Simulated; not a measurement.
Ca$_{3}$SnO (anti-perovskite)

```yaml
crystal:
  lattice:
    - [4.70578, 0.00000, 0.00000]
    - [0.00000, 4.70578, 0.00000]
    - [0.00000, 0.00000, 4.70578]
  atoms:
    - { symbol: Ca, position: [0.50000, 0.00000, 0.50000] }
    - { symbol: Ca, position: [0.00000, 0.50000, 0.50000] }
    - { symbol: Ca, position: [0.50000, 0.50000, 0.00000] }
    - { symbol: Sn, position: [0.00000, 0.00000, 0.00000] }
    - { symbol: O, position: [0.50000, 0.50000, 0.50000] }
```

All values below come from LDA (plane waves to 420 eV, PAW, scalar-relativistic). Harmonic phonons by density-functional perturbation theory on a 10×10×10 k mesh, in cm⁻¹ and rounded to 5; i marks imaginary ones, q is in fractions of the reciprocal vectors of the cell shown, and the three acoustic modes at Γ are left out. At this level the bands of Ca3SnO touch or barely overlap. Ca3SnO was relaxed with its symmetry unable to fall.

Problem. Does any mode at Γ, X = (0.5, 0.0, 0.0), M = (0.5, 0.5, 0.0), R = (0.5, 0.5, 0.5) come out imaginary?

Solution. No imaginary mode at these points (lowest 80 cm⁻¹ at R = (0.5, 0.5, 0.5)); other wave vectors were not tested.

Problem. Predict the phonon wavenumbers at Γ, X = (0.5, 0.0, 0.0), M = (0.5, 0.5, 0.0), R = (0.5, 0.5, 0.5).

Solution. 
```json
[
 {"q": "Γ", "wavenumbers (cm⁻¹)": "125 (×3), 155 (×3), 260 (×3), 315 (×3)"},
 {"q": "X = (0.5, 0.0, 0.0)", "wavenumbers (cm⁻¹)": "90 (×2), 115, 120 (×2), 155, 175 (×2), 190, 240 (×2), 255, 315 (×2), 405"},
 {"q": "M = (0.5, 0.5, 0.0)", "wavenumbers (cm⁻¹)": "85, 100, 100 (×2), 165 (×2), 165 (×2), 180, 200, 250, 315, 315, 360 (×2)"},
 {"q": "R = (0.5, 0.5, 0.5)", "wavenumbers (cm⁻¹)": "80 (×3), 105 (×3), 180 (×2), 225 (×3), 345, 365 (×3)"}
]
```
